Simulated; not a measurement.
**LuTlS2 in 3 trial structures**

LuTlS2 was placed in 3 structures, taken from a database of computed structures, borrowed from other compounds or built from prototypes, and relaxed with PBEsol and then r2SCAN+rVV10 in a plane-wave code, symmetry kept. Energies are static, from a final single point; gaps are the least over its mesh and special points. Computed values for non-magnetic cells; some structures come from databases, others from prototypes and may be hypothetical.

| start | ends in | volume (Å³/atom) | energy, r2SCAN+rVV10 (meV/atom) | gap, r2SCAN+rVV10 (eV) | shaken (PBEsol) |
| --- | --- | --- | --- | --- | --- |
| MgZrN2 type (No. 141) | I4_1/amd | 24.52 | 249 | 0.67 | falls 58 meV |
| GaCuS2 type (No. 122) | I-42d | 29.31 | 303 | 2.81 | falls 117 meV |
| database cell R-3m (4 atoms) | R-3m | 24.57 | 0 | 1.38 | returns (8 atoms) |

Energies count from the lowest cell; the last column tells what a randomly displaced small cell does when relaxed without symmetry, which tests only the distortions that fit it.

Of the symmetric cells the lowest is the one started from database cell R-3m (4 atoms), which ends in R-3m (No. 166), 249 meV an atom below the next (MgZrN2 type (No. 141)). Other structures, not tried here, could lie lower.

The falls are PBEsol's, in meV an atom on the shaken cell's own mesh; a cell that falls isn't a minimum, and its place in the table may change once it distorts.

The cells in order of energy (the first three):
- database cell R-3m (4 atoms): R-3m, 24.57 Å³ an atom. Around Lu lie 6 S at 2.68 Å; around Tl lie 6 S at 3.20 Å; around S lie 3 Lu at 2.68 Å and 3 Tl at 3.20 Å.
- MgZrN2 type (No. 141): I4_1/amd, 24.52 Å³ an atom. Around Lu lie 6 S at 2.62–2.90 Å; around Tl lie 6 S at 2.90–3.31 Å; around S lie 3 Lu at 2.62–2.90 Å and 3 Tl at 2.90–3.31 Å.
- GaCuS2 type (No. 122): I-42d, 29.31 Å³ an atom. Lu is surrounded by 4 S at 2.53 Å; Tl is surrounded by 4 S at 3.14 Å; S is surrounded by 2 Lu at 2.53 Å and 2 Tl at 3.14 Å.

The lowest symmetric cell:
```yaml
crystal:
  lattice:
    - [1.94837, 1.12489, 7.47262]
    - [-1.94837, 1.12489, 7.47262]
    - [0.00000, -2.24979, 7.47262]
  atoms:
    - { symbol: Lu, position: [0.00000, 0.00000, 0.00000] }
    - { symbol: Tl, position: [0.50000, 0.50000, 0.50000] }
    - { symbol: S, position: [0.73201, 0.73201, 0.73201] }
    - { symbol: S, position: [0.26799, 0.26799, 0.26799] }
```

Spin-orbit coupling is left out; in compounds of Pb, Bi, Tl or Hg it can lower a gap by up to about 1 eV, split its edges or invert the bands.

Wall time of the runs with 4 to 8 atoms in the input: r2SCAN+rVV10 single point (3 runs), 29 to 37 s each; r2SCAN+rVV10 relaxation (3 runs), 86 s to 1.9 min each; PBEsol relaxation (6 runs), 17 s to 5.5 min each. They ran on 2 to 4 threads of Arm Neoverse V1 or Intel Xeon at 2.7 GHz. Launch command of the longest: `dft run input.yaml --threads 2 --pin off --max-ram 2211MiB --backend cpu --events-out ev --progress --plain --runs-dir out`. The times give a sense of scale, and aren't a controlled comparison. The hosts were shared, and the program was a development build.
